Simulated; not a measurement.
Here is the system:

AgI:
```
CELL_PARAMETERS angstrom
      0.00000     2.99274     2.99274
      2.99274     0.00000     2.99274
      2.99274     2.99274     0.00000
ATOMIC_POSITIONS crystal
  Ag 0.00000 0.00000 0.00000
  I  0.50000 0.50000 0.50000
```

This is the PBEsol-relaxed structure.

**Question.** All from the unnamed program at the PBEsol level (PAW), unless another level is named. Estimate the electronic dielectric constant ε∞ (DFPT).

**Answer.** 8.28.

**Question.** And the Born charges (a third of the trace)?

**Answer.** Ag +1.65, I -1.65 e.

Space group Fm-3m (rock salt). This is a known high-pressure phase of the composition, computed here at zero pressure and temperature. The PBEsol relaxation kept the symmetry of its start; whether a distortion lowers the energy is not shown. The run is not spin-polarised. Spin–orbit coupling is left out wherever it is not named.

Potentials: the earlier of the program's two PAW sets. The files were generated under PBE; for other functionals the program regenerates the frozen cores, and for LDA and PBEsol the local potential too.
